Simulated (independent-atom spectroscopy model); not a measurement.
**X-ray reflectivity of MgO / CoSi₂ / WSe₂ / InP**

Simulated: specular X-ray reflectivity by Parratt recursion with Névot-Croce roughness and Henke factors; no beam divergence or background; θ is the grazing angle of incidence, not 2θ. Photon energy 10000 eV; layers from the top.

```csv
layer,density (g/cm³),thickness (nm),roughness of its top (nm)
MgO,3.53,7.11,0.6
CoSi₂,4.56,6.84,0.8
WSe₂,8.23,3.02,0.89
InP,4.81,substrate,0.34
```

```csv
θ (°),log₁₀ R
0.1,0.00
0.15,-0.01
0.2,-0.02
0.25,-0.27
0.3,-2.50
0.35,-1.54
0.4,-1.75
0.45,-3.16
0.5,-2.47
0.55,-2.13
0.6,-2.36
0.65,-3.19
0.7,-3.90
0.75,-3.11
0.8,-3.22
0.85,-4.05
0.9,-4.44
0.95,-3.70
1,-3.76
1.05,-4.40
1.1,-5.04
1.15,-4.34
1.2,-4.40
1.25,-5.20
1.3,-5.47
1.35,-4.72
1.4,-4.77
1.45,-5.49
1.5,-5.91
1.55,-5.09
1.6,-5.07
1.65,-5.55
1.7,-6.31
1.75,-5.60
1.8,-5.49
1.85,-5.86
1.9,-6.49
1.95,-6.01
2,-5.86
2.05,-6.12
2.1,-6.64
2.15,-6.43
2.2,-6.26
2.25,-6.43
2.3,-6.80
2.35,-6.76
2.4,-6.62
2.45,-6.73
2.5,-7.01
2.55,-7.07
```

The reflectivity stays below one half from 0.3° on. Away from its ends the grid shows 11 minima deeper than 0.02 in log₁₀ R, and log₁₀ R is -7.1 at 2.55°.
